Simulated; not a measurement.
# How far is this Ti₂B from the hull?

Computed with DFT PBE, scalar-relativistic, plane waves, PAW. All cells share a 420 eV cutoff and Γ-centred k meshes spaced at most about 0.3 Å⁻¹ (about 0.25 or finer for metals, 2π included). No spin polarisation.

The zero of energy is the elements' standard structures at the same level; no fitted shifts are applied.

All energies are static (0 K, no zero-point motion).

The competitors are the elements and 5 reference phases of this chemical system (from databases or known types: Ti2B, Ti3B, Ti3B4, TiB, TiB2), relaxed at the same level; other known phases may be missing.

The candidate was reached from: random cell.

Space group Cmmm (No. 65). a = 5.938 Å, b = 6.917 Å, c = 4.237 Å, α = 90.00°, β = 90.00°, γ = 90.00°
```csv
atom,site,symmetry,x,y,z
Ti,4e,..2/m,0.2500,0.2500,0.0000
Ti,4j,m2m,0.5000,0.8216,0.5000
B,2d,mmm,0.0000,0.0000,0.5000
B,2b,mmm,0.5000,0.0000,0.0000
```

**Question.** Into what would it decompose?

**Answer.** Its formation energy is 0.377 eV/atom. The lowest competing mixture at this composition is this:

```json
{"phase": "Ti", "space group": "-", "source": "element", "share of atoms": "0.3333", "ΔE_f (eV/atom)": "-0.0055"}
{"phase": "TiB", "space group": "Pnma (No. 62)", "source": "Materials Project", "share of atoms": "0.6667", "ΔE_f (eV/atom)": "-0.842"}
```

The lowest database cell of Ti (-0.0055) lies slightly below the reference, hence the non-zero entry.

The mixture lies at -0.563 eV/atom, and the candidate lies 0.94 eV/atom above it. The candidate matches no cell in the subsets of the Crystallography Open Database and the Materials Project at hand. A phase this far over the hull is unlikely to be made.
